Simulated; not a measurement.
Consider the following.

AlN (rock salt, space group No. 225), a = 4.0249 Å, b = 4.0249 Å, c = 4.0249 Å, α = 90.00°, β = 90.00°, γ = 90.00°; the cell used has 2 atoms.

This is the r²SCAN+D4-relaxed structure.

All from the unnamed program at the r²SCAN+D4 level (PAW), unless another level is named. Give the Bader charges.

Al +2.54, N -2.54 e.

Space group Fm-3m (rock salt). This is a known high-pressure phase of the composition, computed here at zero pressure and temperature. Symmetry was held in the r²SCAN+D4 relaxation; whether a distortion lowers the energy is not shown. The volume moved by -38 % from the start of the relaxation.

Potentials: the earlier of the program's two PAW sets. The files were generated under PBE; for other functionals the program regenerates the frozen cores, and for LDA and PBEsol the local potential too.
